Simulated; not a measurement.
## CmBi (PbO-type structure)

Level of theory: DFT, PBE, scalar-relativistic, collinear spin; plane waves to 420 eV with PAW datasets, 6×6×8 k-mesh, Gaussian smearing of 0.05 eV. The datasets are the program's generated set soft_2.

```cif
data_structure
_symmetry_space_group_name_H-M 'P4/nmm:1'
_symmetry_Int_Tables_number 129
_cell_length_a 6.1499
_cell_length_b 6.1499
_cell_length_c 4.3422
_cell_angle_alpha 90.000
_cell_angle_beta 90.000
_cell_angle_gamma 90.000
_cell_volume 164.22
loop_
_atom_site_label
_atom_site_type_symbol
_atom_site_symmetry_multiplicity
_atom_site_Wyckoff_symbol
_atom_site_fract_x
_atom_site_fract_y
_atom_site_fract_z
_atom_site_occupancy
Cm1 Cm 2 c 0.50000 0.00000 0.29259 1
Bi1 Bi 2 a 0.00000 0.00000 0.00000 1
```

This is a trial structure: such lanthanide and actinide compounds mostly take the rock-salt structure.

Magnetic state: ferromagnetic, site spin moments Cm 6.80; Bi -0.07 μB.

The pressure at this geometry is -5.4 GPa.

Task: Which orbitals carry the states at the Fermi level, and how many states are there?

Result: Within 0.1 eV of it: Cm 5f 56 %, Cm 6d 21 %, Bi 6p 15 % (shares among the projected shells; no valence p shell of Cm is among them). The Fermi level sits on a steep edge: the density of states is 1.5, 1.4 and 5.9 states/eV per cell at −0.1, 0 and +0.1 eV.

Density of states (tetrahedra, averaged over 0.5 eV; states/eV per cell of 4 atoms; energy in eV from the Fermi level; projections on Löwdin-orthogonalised atomic orbitals, summed over sites):

```tsv
E	total	Cm 5f up	Cm 5f down	Bi 6p	Cm 6d up	Cm 6d down
-4.10	0.5	0.1	0.0	0.2	0.0	0.0
-3.60	28.6	27.1	0.0	0.9	0.2	0.1
-3.10	3.2	0.4	0.0	1.6	0.2	0.2
-2.60	2.9	0.1	0.0	1.7	0.3	0.2
-2.10	4.5	0.1	0.0	3.1	0.6	0.5
-1.60	3.7	0.0	0.1	2.3	0.6	0.5
-1.10	4.1	0.0	0.3	2.2	0.8	0.6
-0.60	3.3	0.0	0.5	1.6	0.6	0.3
-0.10	2.5	0.0	1.1	0.6	0.5	0.1
0.40	28.2	0.0	24.6	0.8	1.3	0.7
0.90	3.8	0.0	0.7	0.6	1.6	0.4
1.40	5.6	0.0	0.2	0.6	2.6	1.3
1.90	5.2	0.0	0.1	0.5	2.3	1.5
2.40	5.6	0.0	0.1	0.5	1.8	2.4
2.90	5.2	0.0	0.0	0.6	1.8	1.9
```

Formal charges Cm³⁺, Bi³⁻ leave Cm³⁺ with an open 5f⁷ shell. The run still finds no gap: within 0.1 eV of the Fermi level the projected states are 56 % Cm 5f, 21 % Cm 6d, 15 % Bi 6p.

Hund's first rule gives Cm³⁺ with 7 f electrons 7 unpaired spins, a spin moment of 7 μB; the run has 6.80 μB on Cm (atomic spheres) and 7.29 f electrons on orthogonalised orbitals. The moment is close to the ion's, so in this run the shell is localised and nearly fully polarised.

Without a U the 5f levels of Cm lie too near the Fermi level, so their share of the states there, and what hangs on it, is overstated. No spin–orbit coupling, a notable omission for heavy elements. The run wasn't fully tested for a lower electronic state. Site moments are of spin, integrated over atomic spheres. The moments were started parallel, and the real magnetic order may be another.

The run behind this (4 atoms in its input, 2 SCF iterations) took 93 s on 2 threads (processor not recorded). The program was a development build.
